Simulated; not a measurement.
BIr (CsCl type, Pm-3m), a = 2.7136 Å, b = 2.7136 Å, c = 2.7136 Å, α = 90.00°, β = 90.00°, γ = 90.00°.

Relaxed with PBEsol.

Task: Decompose the optical modes at the zone centre into irreducible representations, and say which are infrared and Raman allowed.

Result: Point group m-3m: Γ_opt = T1u. Infrared: T1u. Raman: none.

Task: Assign frequencies (DFPT, DFT-PBEsol with PAW potentials).

Result: T1u 225i cm⁻¹.

A made-up cell: these elements were put on the sites of a structure type; neither database checked (COD, Materials Project) lists it. Whether it is the stable phase at ambient conditions was not checked. The cell was relaxed with PBEsol under the symmetry of its start. At this level the phase is dynamically unstable (imaginary phonons). No spin polarisation was allowed. As this level gives no gap, phonon frequencies hold no LO–TO term and depend on the k-mesh and smearing (Fermi–Dirac, 0.1 eV here). Spin–orbit coupling is left out wherever it is not named.

Potentials: the earlier of the program's two PAW sets. The files were generated under PBE; for other functionals the program regenerates the frozen cores, and for LDA and PBEsol the local potential too.
